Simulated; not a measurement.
NbAl₃:
```
CELL_PARAMETERS angstrom
     -1.89646     1.89646     4.25473
      1.89646    -1.89646     4.25473
      1.89646     1.89646    -4.25473
ATOMIC_POSITIONS crystal
  Al 0.50000 0.50000 0.00000
  Al 0.75000 0.25000 0.50000
  Al 0.25000 0.75000 0.50000
  Nb 0.00000 0.00000 0.00000
```

Relaxed with LDA.

Problem. Decompose the optical modes at the zone centre into irreducible representations, and say which are infrared and Raman allowed.

Solution. Point group 4/mmm: Γ_opt = 2A2u + B1g + Eg + 2Eu. Infrared: A2u, Eu. Raman: B1g, Eg.

Problem. Assign frequencies (DFPT, LDA (plane waves, PAW)).

Solution. A2u 174, Eu 222, B1g 280, A2u 320, Eu 344, Eg 363 cm⁻¹.

Subscripts of B labels follow the axes of the standard setting.

Space group I4/mmm. The first step of the workflow began from a Materials Project structure, measured or hypothetical; the Crystallography Open Database copy checked does not list it. With Al and Nb taken as one species the cell has the higher symmetry I4/mmm, so it may be an ordered model of a mixed-site phase. Whether it is the stable phase at ambient conditions was not checked. The LDA relaxation kept the symmetry of its start; of distortions, only those at the zone centre were tested. No spin polarisation was allowed. As this level gives no gap, phonon frequencies hold no LO–TO term and depend on the k-mesh and smearing (Fermi–Dirac, 0.1 eV here).

Potentials: the later of the program's two PAW sets.
